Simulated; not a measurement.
ZrAg:
```
ZrAg
1.0
    1.43784    -5.70193     0.00000
    1.43784     5.70193     0.00000
    0.00000     0.00000     4.69617
Zr Ag
2 2
Direct
  0.66321   0.33679   0.25000
  0.33679   0.66321   0.75000
  0.93005   0.06995   0.25000
  0.06995   0.93005   0.75000
```

Relaxed with PBEsol.

**Question.** Which orbitals make up the states near the Fermi level in DFT-PBEsol with PAW potentials?

**Answer.** Within 0.5 eV of the Fermi level: Zr 4d 80 %, Ag 4d 5 %, outside the projected shells 7 %. Projections are on Löwdin-orthogonalised atomic valence shells; empty p or d shells of many metals are not among them.

**Question.** Tabulate the density of states.

**Answer.** States/eV per cell of 4 atoms, in 0.25 eV bins, energy from the Fermi level.

| E (eV) | total | Ag 4d | Zr 4d | Ag 5s |
|---|---|---|---|---|
| -7.30 | 0.00 | 0.00 | 0.00 | 0.00 |
| -7.05 | 0.06 | 0.00 | 0.00 | 0.03 |
| -6.80 | 0.22 | 0.01 | 0.00 | 0.11 |
| -6.55 | 0.37 | 0.03 | 0.01 | 0.19 |
| -6.30 | 0.76 | 0.23 | 0.02 | 0.31 |
| -6.05 | 6.78 | 5.52 | 0.39 | 0.49 |
| -5.80 | 14.55 | 12.26 | 0.94 | 0.88 |
| -5.55 | 11.03 | 9.70 | 0.59 | 0.39 |
| -5.30 | 7.92 | 6.98 | 0.39 | 0.22 |
| -5.05 | 9.59 | 8.58 | 0.44 | 0.22 |
| -4.80 | 9.74 | 8.66 | 0.48 | 0.30 |
| -4.55 | 10.16 | 9.50 | 0.33 | 0.14 |
| -4.30 | 7.53 | 6.84 | 0.31 | 0.19 |
| -4.05 | 5.12 | 4.44 | 0.27 | 0.21 |
| -3.80 | 1.58 | 0.90 | 0.16 | 0.25 |
| -3.55 | 1.08 | 0.34 | 0.18 | 0.27 |
| -3.30 | 1.20 | 0.28 | 0.28 | 0.34 |
| -3.05 | 1.41 | 0.28 | 0.40 | 0.43 |
| -2.80 | 1.77 | 0.30 | 0.62 | 0.57 |
| -2.55 | 1.47 | 0.20 | 0.60 | 0.38 |
| -2.30 | 1.40 | 0.19 | 0.64 | 0.27 |
| -2.05 | 1.48 | 0.21 | 0.74 | 0.22 |
| -1.80 | 1.89 | 0.26 | 1.09 | 0.18 |
| -1.55 | 2.20 | 0.27 | 1.39 | 0.15 |
| -1.30 | 3.85 | 0.35 | 2.71 | 0.17 |
| -1.05 | 3.90 | 0.28 | 2.84 | 0.13 |
| -0.80 | 3.12 | 0.21 | 2.41 | 0.08 |
| -0.55 | 3.28 | 0.20 | 2.55 | 0.06 |
| -0.30 | 3.71 | 0.21 | 2.97 | 0.06 |
| -0.05 | 4.08 | 0.24 | 3.33 | 0.09 |
| 0.20 | 4.35 | 0.19 | 3.53 | 0.12 |
| 0.45 | 3.68 | 0.18 | 2.87 | 0.14 |
| 0.70 | 2.11 | 0.11 | 1.58 | 0.15 |
| 0.95 | 2.68 | 0.13 | 1.86 | 0.20 |
| 1.20 | 2.84 | 0.13 | 1.89 | 0.14 |
| 1.45 | 3.10 | 0.15 | 2.19 | 0.12 |
| 1.70 | 2.75 | 0.14 | 2.01 | 0.08 |
| 1.95 | 2.20 | 0.11 | 1.74 | 0.05 |
| 2.20 | 2.45 | 0.11 | 2.04 | 0.04 |
| 2.45 | 3.65 | 0.15 | 3.05 | 0.07 |
| 2.70 | 3.71 | 0.15 | 3.12 | 0.08 |
| 2.95 | 4.91 | 0.19 | 4.12 | 0.12 |
| 3.20 | 3.95 | 0.11 | 3.36 | 0.08 |
| 3.45 | 3.95 | 0.09 | 3.33 | 0.07 |
| 3.70 | 3.09 | 0.07 | 2.43 | 0.08 |

Space group Cmcm. The start of the workflow was typed in or built on a structure type; neither database checked (COD, Materials Project) lists it. COD files the formula under space group No. 129, so this cell is another polymorph or a model. Its standing as an ambient phase is unchecked. The cell was relaxed with PBEsol under the symmetry of its start; its stability against distortions is not shown here. The run is not spin-polarised. Spin–orbit coupling is left out wherever it is not named.

Potentials: the earlier of the program's two PAW sets. The files were generated under PBE; for other functionals the program regenerates the frozen cores, and for LDA and PBEsol the local potential too.
